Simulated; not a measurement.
SnO2:
```cif
data_O8Sn4
_chemical_formula_sum 'Sn4 O8'
_space_group_name_H-M_alt 'I41/amd :1'
_space_group_IT_number 141
_space_group_name_Hall 'I 4bw 2bw -1bw'
_cell_length_a 3.98808
_cell_length_b 3.98808
_cell_length_c 10.20739
_cell_angle_alpha 90.000
_cell_angle_beta 90.000
_cell_angle_gamma 90.000
loop_
_atom_site_label
_atom_site_type_symbol
_atom_site_symmetry_multiplicity
_atom_site_Wyckoff_symbol
_atom_site_fract_x
_atom_site_fract_y
_atom_site_fract_z
_atom_site_occupancy
Sn1 Sn 4 b 0.00000 0.00000 0.50000 1
O1 O 8 e 0.00000 0.00000 0.29704 1
```
(The calculation used a cell of 6 atoms; values per cell refer to that cell.)

Relaxed at zero pressure with HSE06 (plane waves, PAW).

Question: The volume is lowered by 6 % and shape and atoms relax at that volume. What pressure results, and how do the axes share the change?

Answer: 11.8 GPa; a -1.5 %, b -1.5 %, c -3.1 %; the energy rises by 28 meV/atom.

Question: The gap sampled on the k-mesh is 3.50 eV before. And after?

Answer: 4.11 eV.

Question: Give the new structure.

Answer: 
Space group I4₁/amd, origin choice 1 (No. 141); a = b = 3.9279 Å, c = 9.8914 Å, α = β = γ = 90.00°

| atom | site | symmetry | x | y | z |
|---|---|---|---|---|---|
| Sn | 4b | -4m2 | 0.0000 | 0.0000 | 0.5000 |
| O | 8e | 2mm. | 0.0000 | 0.0000 | 0.2932 |

The phase is kept; no other phase was compared at this pressure.

Space group I4_1/amd (anatase). A made-up cell: these elements were put on the sites of a structure type; the Crystallography Open Database copy checked does not list it. It is not the phase usual at ambient conditions (space group No. 136). The cell was relaxed with HSE06 under the symmetry of its start; its stability against distortions is not shown here. Spin–orbit coupling is left out wherever it is not named.

Potentials: the later of the program's two PAW sets.
